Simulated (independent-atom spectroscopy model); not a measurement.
Calculated: angle-resolved photoelectron peak ratio of a uniform film on a substrate, with effective attenuation lengths from TPP-2M inelastic mean free paths (nominal band gaps) corrected for elastic scattering by the single-scattering albedo, Dirac-Hartree-Slater cross sections, magic-angle geometry in the dipole approximation. Angles are from the surface normal. Film Ti (4.48 g/cm³) on Al₂O₃ (3.95 g/cm³), photon energy 1253.6 eV, peaks Ti 2p3/2 (film) and O 1s (substrate).

Attenuation lengths: 1.47 nm for the film peak in the film, 1.35 nm for the substrate peak in the film and 1.62 nm in the substrate.

**Question.** The model is R = R∞·[1 − exp(−d/(L_f cos θ))]/exp(−d/(L_s cos θ)), with L_f and L_s the lengths of the film and substrate peaks in the film, and R∞ = 1.309 the ratio of the two bulk signals. How thick is the film?

| emission angle (°) | film/substrate ratio |
| --- | --- |
| 0 | 0.714 |
| 10 | 0.728 |
| 20 | 0.773 |
| 30 | 0.859 |
| 40 | 1.01 |
| 45 | 1.13 |
| 50 | 1.29 |
| 55 | 1.52 |

**Answer.** d = 0.62 nm. At normal emission 1 − exp(−d/L_f) = 0.344 and exp(−d/L_s) = 0.631, which gives R ≈ 0.714.
